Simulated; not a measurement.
Pressure against volume in AlGa2

The cell was found from a proposed guess, not taken from experiment.

Theory: DFT PBE, scalar-relativistic, plane waves, PAW. The final run on the 6-atom cell used 420 eV, a Γ-centred 10×10×4 mesh, 0.10 eV smearing and no spin polarisation.

```cif
data_structure
_symmetry_space_group_name_H-M 'P4/nmm:1'
_symmetry_Int_Tables_number 129
_cell_length_a 2.9112
_cell_length_b 2.9112
_cell_length_c 12.7276
_cell_angle_alpha 90.000
_cell_angle_beta 90.000
_cell_angle_gamma 90.000
_cell_volume 107.87
loop_
_atom_site_label
_atom_site_type_symbol
_atom_site_symmetry_multiplicity
_atom_site_Wyckoff_symbol
_atom_site_fract_x
_atom_site_fract_y
_atom_site_fract_z
_atom_site_occupancy
Al1 Al 2 c 0.00000 0.50000 0.92109 1
Ga1 Ga 2 c 0.50000 0.00000 0.75881 1
Ga2 Ga 2 c 0.00000 0.50000 0.58687 1
```

The cell was set to several volumes, with shape and atoms relaxed at each where symmetry leaves them free. Pressure is positive in compression, and energies count from the lowest row. No row has a gap on its mesh.

| row | V (Å³/atom) | P (GPa) | ΔE (meV/atom) |
| --- | --- | --- | --- |
| 1 | 15.821 | 9.84 | 59.5 |
| 2 | 16.360 | 6.76 | 31.7 |
| 3 | 16.899 | ? | ? |
| 4 | 17.439 | 1.91 | 3.2 |
| 5 | 17.978 | 0.04 | 0.0 |
| 6 | 18.517 | -1.52 | 2.7 |
| 7 | 19.057 | -2.80 | 10.2 |
| 8 | 19.776 | -4.16 | 26.1 |

Question: Find B = −V·ΔP/ΔV from rows 4 and 6 and from rows 1 and 2, and from the two its slope B′ and its value B0 at zero pressure.

Answer: Rows 4 and 6 give −(17.439 + 18.517)/2 × (-1.52 − (1.91))/(18.517 − 17.439) = 57.2 GPa at a mean pressure of 0.19 GPa. Rows 1 and 2 give −(15.821 + 16.360)/2 × (6.76 − (9.84))/(16.360 − 15.821) = 91.9 GPa at a mean pressure of 8.30 GPa. So B′ = (91.9 − 57.2)/(8.30 − (0.19)) = 4.28 and B0 = 57.2 − 4.28 × (0.19) = 56.4 GPa. A third-order Birch–Murnaghan fit to all the energies gives B0 = 56.7 GPa and B′ = 4.9.

Question: Estimate the pressure and energy of row 3.

Answer: From row 5, V0 = 17.978 × (1 + (0.04)/56.4) = 17.991 Å³/atom. Murnaghan's form P = (B0/B′)·[(V0/V)^B′ − 1] gives (56.4/4.28) × [(17.991/16.899)^4.28 − 1] = 4.05 GPa; the computed pressure is 4.16 GPa, so the estimate is off by -0.11 GPa. The work of compression from row 4, with the mean of the two pressures, gives ΔE = 3.2 + (4.05 + 1.91)/2 × (17.439 − 16.899)/160.2 × 1000 = 13.2 meV/atom (1 eV/Å³ = 160.2 GPa); the computed value is 13.3 meV/atom.

All volumes keep the k mesh of the relaxed cell. A structure relaxed within its symmetry needn't be a true minimum.

Wall times with 6 atoms in the input, where recorded: PBE fixed-volume relaxation (7 runs), 14 to 34 s each; PBE cell relaxation (2 runs), 12 to 40 s each. They ran on one thread of Intel Xeon Gold 6455B (Sapphire Rapids). Launch command: `dft run input.yaml --threads 1 --pin off --max-ram 2560MiB --backend cpu --events-out ev --progress --plain --runs-dir out`. The times give a sense of scale, and aren't a controlled comparison. The hosts were shared, so the times are rough. The program was a development build.
